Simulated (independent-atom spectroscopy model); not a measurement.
## X-ray reflectivity of C / Si

Model calculation of the specular X-ray reflectivity by Parratt recursion with Névot-Croce roughness and Henke factors; no beam divergence or background; θ is the grazing angle of incidence, not 2θ. Photon energy 10000 eV; layers from the top.

```tsv
layer	density (g/cm³)	thickness (nm)	roughness of its top (nm)
C	1.89	13.4	0.23
Si	2.33	substrate	0.8
```

(θ (°), log₁₀ R): (0.100, 0.00), (0.150, -0.01), (0.200, -1.72), (0.250, -1.78), (0.300, -1.94), (0.350, -2.34), (0.400, -2.86), (0.450, -3.14), (0.500, -3.10), (0.550, -3.17), (0.600, -3.40), (0.650, -3.73), (0.700, -3.92), (0.750, -3.89), (0.800, -3.91), (0.850, -4.06), (0.900, -4.29), (0.950, -4.45), (1.000, -4.46), (1.050, -4.47), (1.100, -4.56), (1.150, -4.72), (1.200, -4.85), (1.250, -4.90), (1.300, -4.92), (1.350, -4.99), (1.400, -5.10), (1.450, -5.20), (1.500, -5.26), (1.550, -5.30), (1.600, -5.36), (1.650, -5.43), (1.700, -5.52), (1.750, -5.58), (1.800, -5.63), (1.850, -5.68), (1.900, -5.75), (1.950, -5.81), (2.000, -5.87), (2.050, -5.93), (2.100, -5.98), (2.150, -6.04), (2.200, -6.10), (2.250, -6.15), (2.300, -6.21), (2.350, -6.26), (2.400, -6.31), (2.450, -6.37), (2.500, -6.42), (2.550, -6.47)

The reflectivity stays below one half from 0.2° on. Away from its ends the grid shows 2 minima deeper than 0.02 in log₁₀ R, and log₁₀ R is -6.5 at 2.55°.
